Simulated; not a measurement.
The relaxed structure here is a generated cell of ZrC: the first start was made by placing the elements on the sites of a structure type, and the end was not matched to a known phase here, so it may be hypothetical. Known forms of ZrC include space group No. 225.

One starting cell of ZrC (a generated cell, ZrC built in the AFLOW prototype AB_oC8_65_j_g (as in VIr)) was relaxed twice with the program (plane waves, PAW, scalar-relativistic): with PBEsol at 420 eV and with PBE at 420 eV. The PBEsol result:

```
CELL_PARAMETERS angstrom
      3.01900     0.00000     0.00000
      0.00000     3.01900     0.00000
      0.00000     0.00000     2.64456
ATOMIC_POSITIONS crystal
  Zr 0.00000 0.00000 0.50000
  C  0.50000 0.50000 0.00000
```

```json
[
 {"quantity": "space group", "PBEsol": "P4/mmm", "PBE": "P4/mmm"},
 {"quantity": "volume (Å³/atom)", "PBEsol": "12.05", "PBE": "___"},
 {"quantity": "a (Å)", "PBEsol": "3.019", "PBE": "___"},
 {"quantity": "c (Å)", "PBEsol": "2.645", "PBE": "___"},
 {"quantity": "gap (eV, no spin-orbit coupling)", "PBEsol": "0.00", "PBE": "___"}
]
```

Task: What does PBE give for the same quantities?

Result: 
- volume (Å³/atom), PBE: 12.44
- a (Å), PBE: 3.051
- c (Å), PBE: 2.673
- gap (eV, no spin-orbit coupling), PBE: 0.00

Both levels end in the same structure; PBE's volume is 3.2 % larger. Neither column is exact.

No spin polarisation in the result.

The run could not lose the symmetry of its start: the end is stationary, and may be a saddle point rather than a minimum.

The program is an electronic-structure code.
